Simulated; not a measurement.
## MoN, first-principles data

MoN:
```cif
data_Mo4N4
_chemical_formula_sum 'Mo4 N4'
_space_group_name_H-M_alt 'Fm-3m'
_space_group_IT_number 225
_space_group_name_Hall '-F 4 2 3'
_cell_length_a 4.29212
_cell_length_b 4.29212
_cell_length_c 4.29212
_cell_angle_alpha 90.000
_cell_angle_beta 90.000
_cell_angle_gamma 90.000
loop_
_atom_site_label
_atom_site_type_symbol
_atom_site_symmetry_multiplicity
_atom_site_Wyckoff_symbol
_atom_site_fract_x
_atom_site_fract_y
_atom_site_fract_z
_atom_site_occupancy
Mo1 Mo 4 b 0.50000 0.50000 0.50000 1
N1 N 4 a 0.00000 0.00000 0.00000 1
```
(The calculation used a cell of 2 atoms; values per cell refer to that cell.)

Space group Fm-3m (No. 225), rock salt; conventional cell a = 4.2921 Å, b = 4.2921 Å, c = 4.2921 Å, α = 90.00°, β = 90.00°, γ = 90.00°.

Method: the unnamed program at the PBEsol level (PAW). Geometry: relaxed at this level of theory. Other levels are named where they apply.

**Cell and energy**

Volume per atom: 9.88 Å³
Density: 9.24 g/cm³
Formation energy from the elements (no fitted shifts): -19 kJ/mol of atoms

**Electronic structure**

- Electronic character = metallic (no gap)
- Density of states at the Fermi level = 0.84 states/eV per atom (mean over ±0.08 eV)
- Gap with spin–orbit coupling = none (metallic)

**Magnetism**

* **Magnetic order**: non-magnetic (starting moments vanished)

**Mechanics**

* **Bulk modulus (Birch–Murnaghan fit)**: 359 GPa
* **Pressure derivative B′**: 4.5
* **Elastic constants (relaxed ions, GPa)**: C11 = 647, C12 = 215, C44 = -39.8
* **Mechanical stability**: unstable (C has a negative eigenvalue)

**Phonons**

* **Highest zone-centre frequency**: 192 cm⁻¹
* **Zone-centre stability**: no imaginary mode at Γ

The start of the workflow was typed in or built on a structure type; the Crystallography Open Database copy checked does not list it. COD files the formula under space group No. 186. Its standing as an ambient phase is unchecked. The cell was relaxed with PBEsol under the symmetry of its start. The workflow began spin-polarised and lost its moments. As this level gives no gap, shear constants depend on the k-mesh and smearing (Fermi–Dirac, 0.1 eV here). As this level gives no gap, phonon frequencies hold no LO–TO term and depend on the k-mesh and smearing (Fermi–Dirac, 0.1 eV here). On the denser mesh and wider smearing of the elastic run this cell carries a stress of 0.4 GPa. The references are the lowest solids computed at this level, not always the standard phases (solids in place of the gases). Spin–orbit coupling is left out wherever it is not named.

Potentials: the earlier of the program's two PAW sets. The files were generated under PBE; for other functionals the program regenerates the frozen cores, and for LDA and PBEsol the local potential too.
